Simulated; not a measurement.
# Calculated with an electronic-structure code: YB2, vacancy hop by nudged elastic band

input.yaml:

```yaml
crystal:
  lattice:
    - [6.5933861, -1.0e-08, 0.0]
    - [-3.29669304, 5.71003268, 0.0]
    - [0.0, 0.0, 7.68560354]
  atoms:
    - { symbol: "Y", position: [7.419e-05, 0.00632201, -8.724e-05] }
    - { symbol: B, position: [0.16786641, 0.33137657, 0.25239504] }
    - { symbol: B, position: [0.3323236, 0.16885183, 0.25115779] }
    - { symbol: "Y", position: [-0.00069122, 0.00069145, 0.49908604] }
    - { symbol: B, position: [0.16456065, 0.33522475, 0.75041706] }
    - { symbol: B, position: [0.33314839, 0.16406882, 0.74965242] }
    - { symbol: B, position: [0.16523795, 0.8326664, 0.24964063] }
    - { symbol: B, position: [0.33649927, 0.66665637, 0.25220658] }
    - { symbol: "Y", position: [0.00262423, 0.50190972, 0.50040214] }
    - { symbol: B, position: [0.16204166, 0.83167594, 0.74902861] }
    - { symbol: B, position: [0.33465907, 0.67009275, 0.74950037] }
    - { symbol: "Y", position: [0.50218361, -0.00215111, 0.00074733] }
    - { symbol: B, position: [0.659717, 0.33039247, 0.25135741] }
    - { symbol: B, position: [0.82550929, 0.16361681, 0.24858811] }
    - { symbol: "Y", position: [0.50678133, 0.00787106, 0.49828123] }
    - { symbol: B, position: [0.66288275, 0.32295257, 0.75085269] }
    - { symbol: B, position: [0.82742938, 0.16318328, 0.74804326] }
    - { symbol: "Y", position: [0.5009213, 0.49992554, 0.0001084] }
    - { symbol: B, position: [0.66637401, 0.83720725, 0.24866648] }
    - { symbol: B, position: [0.83581921, 0.66675846, 0.24819895] }
    - { symbol: "Y", position: [0.50019313, 0.49908251, 0.49470959] }
    - { symbol: B, position: [0.66495584, 0.83060888, 0.74625493] }
    - { symbol: B, position: [0.83520005, 0.66716271, 0.75024454] }
kpoints:
  mp_grid: { grid: [3, 3, 2] }
magnetization:
  spin_polarized: false
scf:
  occupations: { method: cold, width: 0.15 }
hamiltonian:
  pseudopotentials: { kind: paw }
  xc: pbe
basis:
  ecutwfc: 420
neb:
  images: 3
  relax_end_points: true
  climbing: true
  f_tol: 0.1
  max_iterations: 40
  order_check: false
  final_atoms:
    - { symbol: "Y", position: [7.419e-05, 0.00632201, -8.724e-05] }
    - { symbol: B, position: [0.16786641, 0.33137657, 0.25239504] }
    - { symbol: B, position: [0.3323236, 0.16885183, 0.25115779] }
    - { symbol: "Y", position: [-0.00069122, 0.00069145, 0.49908604] }
    - { symbol: B, position: [0.16456065, 0.33522475, 0.75041706] }
    - { symbol: B, position: [0.33314839, 0.16406882, 0.74965242] }
    - { symbol: B, position: [0.16523795, 0.8326664, 0.24964063] }
    - { symbol: B, position: [0.33649927, 0.66665637, 0.25220658] }
    - { symbol: "Y", position: [-0.00116382, 0.49509623, 0.00058473] }
    - { symbol: B, position: [0.16204166, 0.83167594, 0.74902861] }
    - { symbol: B, position: [0.33465907, 0.67009275, 0.74950037] }
    - { symbol: "Y", position: [0.50218361, -0.00215111, 0.00074733] }
    - { symbol: B, position: [0.659717, 0.33039247, 0.25135741] }
    - { symbol: B, position: [0.82550929, 0.16361681, 0.24858811] }
    - { symbol: "Y", position: [0.50678133, 0.00787106, 0.49828123] }
    - { symbol: B, position: [0.66288275, 0.32295257, 0.75085269] }
    - { symbol: B, position: [0.82742938, 0.16318328, 0.74804326] }
    - { symbol: "Y", position: [0.5009213, 0.49992554, 0.0001084] }
    - { symbol: B, position: [0.66637401, 0.83720725, 0.24866648] }
    - { symbol: B, position: [0.83581921, 0.66675846, 0.24819895] }
    - { symbol: "Y", position: [0.50019313, 0.49908251, 0.49470959] }
    - { symbol: B, position: [0.66495584, 0.83060888, 0.74625493] }
    - { symbol: B, position: [0.83520005, 0.66716271, 0.75024454] }
```

Launch command:

```bash
dft run input.yaml --threads 4 --pin off --max-ram 8192MiB --backend cpu --events-out ev --progress --plain --runs-dir out
```

Origin of the cell: a database entry, scaled a little.

The cell is 2×2×2 cells of YB2 with one Y taken out; atom 9 (Y) hops into the empty site, 3.84 Å away before the end points are relaxed. All atoms were shaken by about 0.02 Å first.

Output (shortened):

```
Warning: neb: disabling space-group detection — the band's intermediate images generally break the endpoint symmetry, so no spatial operation reduces the k-mesh or symmetrises the density, ex […]
Pseudopotentials: kind: paw
Pseudopotential: Y, paw, valence charge 11, recommended cutoff 420 eV (normal), Y.paw
Pseudopotential: B, paw, valence charge 3, recommended cutoff 420 eV (normal), B.paw
Functional definition: PBE
  exchange = pbe_x(kappa = kappa, mu = beta*pi^2/3)
  correlation = pbe_c(beta = beta)
parallel-image band execution: 3 concurrent image workers
NEB image 0
Crystal: 23 atoms, lattice volume = 289.351 Å³
Basis set: ecut = 420 eV, 5569 PW (Γ), exchange–correlation on 90×90×108 points (8 copies of the dense FFT grid, shifted against one another)
Bands: 86, of which v1, the nominal top of the filled ones, is band 63 counted from 1 (62 counted from 0)
[… 6 lines left out …]
Initial density: superposition of atomic densities (neutral atoms: chi_scale 0, normalization atom), corrected by the library's trained network
Functional: x = pbe(κ = 0.804, μ = 0.219515), c = pbe(β = 0.066725)
SCF iter   1: F=—  HF=-29444.258788 eV  Δρ=5.20e-3  dr2=2.39e-1  defer=16
SCF iter   2: F=—  HF=-29444.225474 eV  S|Δr|=    0.00e0  Δρ=3.00e-3  dr2=7.15e-2  defer=17
SCF iter   3: F=—  HF=-29444.217308 eV  S|Δr|=    0.00e0  Δρ=5.43e-4  dr2=1.02e-3  defer=17
[… 2 lines left out …]
SCF iter   6: F=—  HF=-29444.217499 eV  S|Δr|=    0.00e0  Δρ=1.37e-5  dr2=1.03e-6  defer=17
SCF iter   7: F=—  HF=-29444.217500 eV  S|Δr|=    0.00e0  Δρ=5.08e-6  dr2=2.39e-7  defer=17
SCF iter   8: F=-29444.217500 eV  HF=-29444.217500 eV  S|Δr|=    0.00e0  Δρ=1.94e-6  dr2=4.30e-8
NEB iter   1: max|band force component| = 8.549e0 eV/Å  barrier→ = 15.1620 eV  barrier← = 15.1621 eV  Δτ_max = 0.1516 Å  (45 SCF iters)
NEB iter   2: max|band force component| = 4.691e0 eV/Å  barrier→ = 9.1977 eV  barrier← = 9.1978 eV  Δτ_max = 0.1936 Å  (26 SCF iters)
NEB iter   3: max|band force component| = 1.024e0 eV/Å  barrier→ = 6.8890 eV  barrier← = 6.8891 eV  Δτ_max = 0.0424 Å  (27 SCF iters)
NEB iter   4: max|band force component| = 1.309e-1 eV/Å  barrier→ = 6.7112 eV  barrier← = 6.7113 eV  CI = image 2  Δτ_max = 0.0097 Å  (24 SCF iters)
NEB iter   5: max|band force component| = 9.633e-2 eV/Å  barrier→ = 6.7096 eV  barrier← = 6.7096 eV  CI = image 2  Δτ_max = 0.0000 Å  (18 SCF iters)
--- NEB band (5 images, 5 band iterations, 140 SCF iterations, 53 more in tests of the images' electronic states and relaxations of end points) ---
  forward barrier  = 6.709552 eV
  backward barrier = 6.709648 eV
  lagrangian_above_aufbau_ev (what the smearing adds, to first order; not taken off the barriers): saddle image +0.018922 eV, end points -0.010485 and -0.010605 eV
  climbing image's point = of an order that was not read
  energies are F+E_penalty+E_count in eV, relative to image 0
  image     s (Å)  Δ vs image 0  max|band force component| (eV/Å)
      0    0.0000      0.000000                                 —
      1    1.0422      2.640163                          9.234e-2
  *   2    2.0845      6.709552                          9.633e-2
      3    3.1275      2.635974                          8.986e-2
      4    4.1705     -0.000096                                 —
```

The converged band:

| image | path over all atoms (Å) | ΔF (eV) | Y x | y | z (Å) |
| --- | --- | --- | --- | --- | --- |
| 0 | 0.00 | 0.000 | -1.65 | 2.85 | 3.84 |
| 1 | 1.04 | 2.640 | -1.65 | 2.85 | 2.95 |
| 2 | 2.08 | 6.710 | -1.65 | 2.85 | 1.92 |
| 3 | 3.13 | 2.636 | -1.65 | 2.85 | 0.89 |
| 4 | 4.17 | 0.000 | -1.65 | 2.85 | 0.00 |

Highest image (2), forces in eV/Å:

```xyz
23
Lattice="6.593 0.000 0.000 -3.297 5.710 0.000 0.000 0.000 7.686" Properties=species:S:1:pos:R:3:forces:R:3 pbc="T T T" image=2
Y    -0.010   -0.002   -0.058    0.095    0.057    0.000
B     0.249    1.759    1.917    0.023    0.011    0.003
B     1.645    0.950    1.916    0.007    0.009   -0.007
Y    -0.005    0.001    3.893   -0.003    0.000    0.002
B    -0.070    1.941    5.761    0.003    0.004    0.002
B     1.645    0.950    5.763   -0.004   -0.002   -0.008
B    -1.657    5.046    1.917   -0.023    0.011    0.003
B     0.249    3.947    1.919    0.013   -0.016    0.000
Y    -1.651    2.853    1.918   -0.004   -0.002   -0.001
B    -1.653    4.679    5.761    0.000   -0.001    0.002
B    -0.070    3.766    5.760   -0.004   -0.004   -0.002
Y     3.296   -0.007   -0.058   -0.090    0.043    0.000
B     3.045    1.752    1.917   -0.004   -0.035    0.001
B     4.937    0.661    1.919   -0.022   -0.008   -0.002
Y     3.291   -0.002    3.893    0.011   -0.028    0.002
B     3.361    1.940    5.762   -0.001   -0.004    0.002
B     4.941    1.028    5.760    0.000    0.005   -0.003
Y     1.648    2.858   -0.056    0.000   -0.096    0.002
B     1.645    4.757    1.920    0.006    0.002    0.004
B     3.045    3.954    1.919    0.007    0.031   -0.003
Y     1.649    2.851    3.892   -0.012    0.026    0.000
B     1.645    4.756    5.758   -0.005   -0.004    0.005
B     3.361    3.767    5.760    0.006    0.003   -0.003
```

Barrier of this path: 6.71 eV forwards, 6.71 eV backwards, after 5 band iterations.

Caveats: no moments, though an odd count or open d shells may carry them; the k mesh is coarse if the cell is a metal; a small cell with a neutral vacancy and no spin, whose shape can make like sites unlike; the cell is held at a rescaled volume, and strain moves barriers; the hop was drawn among near neighbours and need not be the easiest path; few images and a loose tolerance, and neither the top nor the ends were tested for their order.

The run took 3.6 min on 4 threads of Arm Neoverse V1, on a shared host, peak memory 1.5 GiB, from the program's own first density.
